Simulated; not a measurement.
**Vacancy hop by nudged elastic band: PbAu$_{2}$**

input.yaml:

```yaml
crystal:
  lattice:
    - [0.0, 4.010858, 4.010858]
    - [4.010858, 0.0, 4.010858]
    - [8.021716, 8.021716, 0.0]
  atoms:
    - { symbol: Pb, position: [0.24371117, 0.25346868, 0.12442201] }
    - { symbol: Au, position: [0.6283771, 0.6209904, 0.31431559] }
    - { symbol: Au, position: [0.12210658, 0.6221301, 0.31447701] }
    - { symbol: Au, position: [0.61601334, 0.62829697, 0.0629249] }
    - { symbol: Au, position: [0.63149393, 0.11625373, 0.31297633] }
    - { symbol: Pb, position: [-0.00783171, 0.00251205, 0.50187199] }
    - { symbol: Pb, position: [0.24358053, 0.25299297, 0.62600545] }
    - { symbol: Au, position: [0.62780722, 0.624357, 0.81188515] }
    - { symbol: Au, position: [0.12813234, 0.61859633, 0.81133455] }
    - { symbol: Au, position: [0.63177873, 0.62355242, 0.55958001] }
    - { symbol: Au, position: [0.63372398, 0.12565238, 0.81206119] }
kpoints:
  mp_grid: { grid: [3, 3, 2] }
magnetization:
  spin_polarized: false
scf:
  occupations: { method: fermi_dirac, width: 0.1 }
hamiltonian:
  pseudopotentials: { kind: paw }
  xc: pbe
basis:
  ecutwfc: 420
neb:
  images: 3
  relax_end_points: true
  climbing: true
  f_tol: 0.1
  max_iterations: 40
  order_check: false
  final_atoms:
    - { symbol: Pb, position: [-0.00303315, 0.00375179, 0.00056025] }
    - { symbol: Au, position: [0.6283771, 0.6209904, 0.31431559] }
    - { symbol: Au, position: [0.12210658, 0.6221301, 0.31447701] }
    - { symbol: Au, position: [0.61601334, 0.62829697, 0.0629249] }
    - { symbol: Au, position: [0.63149393, 0.11625373, 0.31297633] }
    - { symbol: Pb, position: [-0.00783171, 0.00251205, 0.50187199] }
    - { symbol: Pb, position: [0.24358053, 0.25299297, 0.62600545] }
    - { symbol: Au, position: [0.62780722, 0.624357, 0.81188515] }
    - { symbol: Au, position: [0.12813234, 0.61859633, 0.81133455] }
    - { symbol: Au, position: [0.63177873, 0.62355242, 0.55958001] }
    - { symbol: Au, position: [0.63372398, 0.12565238, 0.81206119] }
```

Run with:

```bash
dft run input.yaml --threads 4 --pin off --max-ram 8192MiB --backend cpu --events-out ev --progress --plain --runs-dir out
```

Origin of the cell: a database entry, scaled a little.

The cell is 1×1×2 cells of PbAu2 with one Pb taken out; atom 1 (Pb) hops into the empty site, 3.45 Å away before the end points are relaxed. All atoms were shaken by about 0.02 Å first.

Output (shortened):

```
SCF iter   1: F=—  HF=-140913.923264 eV  Δρ=3.32e-3  dr2=3.00e-2  defer=45
SCF iter   2: F=—  HF=-140913.925966 eV  Δρ=2.47e-3  dr2=1.91e-2  defer=69
SCF iter   3: F=—  HF=-140913.921171 eV  Δρ=4.30e-4  dr2=7.26e-4  defer=69
[… 2 lines left out …]
SCF iter   6: F=—  HF=-140913.921550 eV  Δρ=1.98e-5  dr2=1.94e-6  defer=69
SCF iter   7: F=—  HF=-140913.921550 eV  Δρ=7.67e-6  dr2=3.89e-7  defer=69
SCF iter   8: F=-140913.921550 eV  HF=-140913.921550 eV  Δρ=2.81e-6  dr2=3.64e-8
NEB iter   1: max|band force component| = 7.993e-1 eV/Å  barrier→ = 0.7086 eV  barrier← = 0.7086 eV  Δτ_max = 0.1992 Å  (44 SCF iters)
NEB iter   2: max|band force component| = 3.039e-1 eV/Å  barrier→ = 0.4875 eV  barrier← = 0.4875 eV  CI = image 2  Δτ_max = 0.0544 Å  (24 SCF iters)
NEB iter   3: max|band force component| = 9.565e-2 eV/Å  barrier→ = 0.4393 eV  barrier← = 0.4393 eV  CI = image 2  Δτ_max = 0.0632 Å  (21 SCF iters)
NEB iter   4: max|band force component| = 1.100e-1 eV/Å  barrier→ = 0.4268 eV  barrier← = 0.4269 eV  CI = image 2  Δτ_max = 0.1229 Å  (7 SCF iters)
NEB iter   5: max|band force component| = 8.429e-2 eV/Å  barrier→ = 0.4157 eV  barrier← = 0.4157 eV  CI = image 2  Δτ_max = 0.0402 Å  (24 SCF iters)
NEB iter   6: max|band force component| = 1.010e-1 eV/Å  barrier→ = 0.4131 eV  barrier← = 0.4131 eV  CI = image 2  Δτ_max = 0.1923 Å  (7 SCF iters)
NEB iter   7: max|band force component| = 7.808e-2 eV/Å  barrier→ = 0.4126 eV  barrier← = 0.4126 eV  CI = image 2  Δτ_max = 0.0000 Å  (22 SCF iters)
--- NEB band (5 images, 7 band iterations, 149 SCF iterations, 140 more in tests of the images' electronic states and relaxations of end points) ---
  forward barrier  = 0.412578 eV
  backward barrier = 0.412637 eV
  lagrangian_above_aufbau_ev (what the smearing adds, to first order; not taken off the barriers): saddle image -0.034152 eV, end points -0.106219 and -0.103994 eV
  climbing image's point = of an order that was not read
  energies are F+E_penalty+E_count in eV, relative to image 0
  image     s (Å)  Δ vs image 0  max|band force component| (eV/Å)
      0    0.0000      0.000000                                 —
      1    1.0836      0.073494                          7.808e-2
  *   2    2.1671      0.412578                          3.663e-2
      3    3.2454      0.074486                          7.452e-2
      4    4.3239     -0.000059                                 —
```

The converged band:

```csv
image,path over all atoms (Å),ΔF (eV),Pb x,y,z (Å)
0,0.00,0.000,1.92,1.96,2.06
1,1.08,0.073,1.65,1.68,1.52
2,2.17,0.413,0.99,1.02,1.00
3,3.25,0.074,0.33,0.36,0.48
4,4.32,0.000,0.05,0.09,-0.06
```

Relaxed start, forces in eV/Å:

```xyz
11
Lattice="0.000 4.011 4.011 4.011 0.000 4.011 8.022 8.022 0.000" Properties=species:S:1:pos:R:3:forces:R:3 pbc="T T T" image=0
Pb    1.918    1.955    2.060   -0.004   -0.007    0.000
Au    5.053    4.801    5.107   -0.004    0.003   -0.007
Au    4.871    3.069    2.835    0.006    0.002    0.000
Au    2.950    2.913    4.914    0.005    0.007    0.004
Au    2.933    5.165    3.202   -0.001    0.000    0.002
Pb    3.934    3.959    0.044    0.003   -0.004   -0.004
Pb    6.282    6.272    1.784    0.001    0.001   -0.007
Au    8.972    8.948    5.181   -0.001   -0.002   -0.008
Au    9.133    7.103    3.007    0.005    0.001    0.005
Au    6.962    6.891    4.892   -0.010   -0.007    0.011
Au    7.122    9.096    3.021    0.001    0.007    0.003
```

Highest image (2), forces in eV/Å:

```xyz
11
Lattice="0.000 4.011 4.011 4.011 0.000 4.011 8.022 8.022 0.000" Properties=species:S:1:pos:R:3:forces:R:3 pbc="T T T" image=2
Pb    0.991    1.017    0.997    0.028   -0.037    0.011
Au    4.993    4.971    4.733   -0.004   -0.001    0.009
Au    4.834    2.899    2.765    0.001    0.010   -0.009
Au    2.998    3.017    5.009   -0.022    0.018    0.001
Au    2.906    4.861    2.782    0.003   -0.002   -0.004
Pb    3.799    3.797   -0.017    0.001    0.004    0.002
Pb    6.228    6.226    2.015   -0.002    0.000   -0.003
Au    9.065    9.045    5.290    0.002    0.004   -0.010
Au    9.178    7.123    3.228    0.001    0.003   -0.001
Au    7.013    7.023    5.008   -0.003    0.004    0.000
Au    7.129    9.204    3.243   -0.005   -0.003    0.003
```

Relaxed end, forces in eV/Å:

```xyz
11
Lattice="0.000 4.011 4.011 4.011 0.000 4.011 8.022 8.022 0.000" Properties=species:S:1:pos:R:3:forces:R:3 pbc="T T T" image=4
Pb    0.052    0.087   -0.061    0.004    0.006   -0.001
Au    5.086    5.064    4.839    0.005   -0.010   -0.002
Au    4.937    2.903    2.982    0.008    0.003    0.008
Au    3.098    3.064    5.097    0.000    0.002   -0.002
Au    2.926    4.907    2.995   -0.008    0.002   -0.001
Pb    3.746    3.738    0.216   -0.004    0.002    0.001
Pb    6.069    6.092    1.959    0.005   -0.001    0.000
Au    9.237    8.978    4.927   -0.001    0.000   -0.004
Au    8.875    7.101    2.805   -0.001    0.003    0.006
Au    7.144    7.077    5.119   -0.006   -0.002   -0.001
Au    6.966    9.179    3.179   -0.002   -0.006   -0.004
```

Barrier of this path: 0.41 eV forwards, 0.41 eV backwards, after 7 band iterations.

Caveats: no spin-orbit coupling, though heavy elements are present; the k mesh is coarse if the cell is a metal; a small cell with a neutral vacancy and no spin, whose shape can make like sites unlike; the cell is held at a rescaled volume, and strain moves barriers; the hop was drawn among near neighbours and need not be the easiest path; few images and a loose tolerance, and neither the top nor the ends were tested for their order.

It ran for 5.7 min on 4 threads of Arm Neoverse V1 (shared host), peak memory 1.7 GiB, from the program's own first density.
